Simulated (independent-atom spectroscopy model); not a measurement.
## Angle-resolved photoemission from 0.36 nm Fe on GaAs

Calculated: angle-resolved photoelectron peak ratio of a uniform film on a substrate, with effective attenuation lengths from TPP-2M inelastic mean free paths (nominal band gaps) corrected for elastic scattering by the single-scattering albedo, Dirac-Hartree-Slater cross sections, magic-angle geometry in the dipole approximation. Angles are from the surface normal. Film Fe (7.68 g/cm³) on GaAs (5.32 g/cm³), photon energy 1486.7 eV, peaks Fe 2p3/2 (film) and Ga 2p3/2 (substrate).

Attenuation lengths: 1.05 nm for the film peak in the film, 0.583 nm for the substrate peak in the film and 0.826 nm in the substrate.

The ratio is R = R∞·[1 − exp(−d/(L_f cos θ))]/exp(−d/(L_s cos θ)), with L_f and L_s the first two lengths and R∞ = 2.352 the ratio of the bulk signals, which holds the third.

```
emission angle (°)  film/substrate ratio
                 0                  1.26
                10                  1.29
                20                  1.38
                30                  1.56
                40                  1.89
                45                  2.16
                50                  2.53
                55                  3.10
```
